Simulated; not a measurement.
Relaxed ZrSiS (space group P4/nmm):

```xyz
6
Lattice="3.4980 0.0000 0.0000 0.0000 3.4980 0.0000 0.0000 0.0000 7.9728" Properties=species:S:1:pos:R:3 pbc="T T T"
Zr     0.0000     1.7490     5.8090
Zr     1.7490     0.0000     2.1638
Si     0.0000     0.0000     0.0000
Si     1.7490     1.7490     0.0000
S      1.7490     0.0000     4.9454
S      0.0000     1.7490     3.0274
```

The atoms are displaced by Q × the pattern below (from a DFPT mode at Γ, largest move 1; Q in Å), at fixed cell. It is one choice among 2 degenerate patterns.

```tsv
atom	x	y	z
Zr1	0.000	0.428	0.000
Zr2	0.000	0.428	0.000
Si3	0.000	-0.248	0.000
Si4	0.000	-0.248	0.000
S5	0.000	-1.000	0.000
S6	0.000	-1.000	0.000
```

These are LDA (plane waves to 420 eV, PAW, scalar-relativistic) values and carry that method's errors. k mesh 13×13×6 (Γ-centred), Fermi-Dirac smearing 0.05 eV. The energy includes the smearing's −TS. With partly filled bands, energies and forces of such displacements shift with the k mesh and the smearing. ZrSiS is run without spin polarisation. ZrSiS was relaxed with its symmetry unable to fall. The zero of ΔE is the undisplaced structure. The last digit holds for this mesh only.

```csv
Q (Å),ΔE (meV/cell)
-0.180,541.3
-0.150,373.3
-0.120,withheld
-0.090,132.9
-0.060,58.8
-0.030,14.7
0.000,0.0
0.030,14.7
0.060,58.8
0.090,132.9
0.120,withheld
0.150,373.3
0.180,541.3
```

Question: Fit an even polynomial form (powers 2, 4) to the given rows and predict ΔE at Q = -0.120.

Answer: Least squares on the 11 given rows: ΔE = (16310)·Q² + (12140)·Q⁴, in meV/cell with Q in Å; root-mean-square residual 0.10 meV/cell. At -0.120 the fit gives 237.4 meV/cell; the calculation gives 237.4 meV/cell, the same to the digits shown. The quadratic term alone would give 234.9 meV/cell.

(For displaced atoms, the force is minus the slope of the energy, and its curvature is a force constant, which sets phonon frequencies.)
